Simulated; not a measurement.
## Property card for two-dimensional Y2NTe2

Y$_{2}$NTe$_{2}$:
```xyz
5
Lattice="3.6547 0.0000 0.0000 -1.8274 3.1651 0.0000 0.0000 0.0000 41.0000" Properties=species:S:1:pos:R:3 pbc="T T F"
Te     0.0000     2.1100    16.9195
Y      1.8274     1.0550    19.1670
N      0.0000     0.0000    20.5000
Y      0.0000     2.1100    21.8330
Te     1.8274     1.0550    24.0805
```
The layer is periodic in x and y and isolated along z.

Method: DFT-PBE with PAW potentials. Lattice and atoms are relaxed at this level; other levels are named.

Structure:

- In-plane lattice: a = 3.655 Å
- Distance between the outermost nuclei: 7.16 Å

Electronic structure:

- Electronic character: metallic
- Work function: 4.92 eV
- Gap with spin–orbit coupling: none

Phonons:

Highest zone-centre frequency: 373 cm⁻¹
Dynamical stability at Γ: no clearly imaginary mode

Space group P-3m1 (M2XT2 MXene (fcc sites)-type). The layer was typed in or built on a layer type; whether it exists free-standing was not checked. The PBE relaxation kept the symmetry of its start. The workflow began spin-polarised and lost its moments. As this level gives no gap, phonon frequencies hold no LO–TO term and depend on the k-mesh and smearing (Fermi–Dirac, 0.1 eV here). Spin–orbit coupling is left out wherever it is not named.

Potentials: the later of the program's two PAW sets.
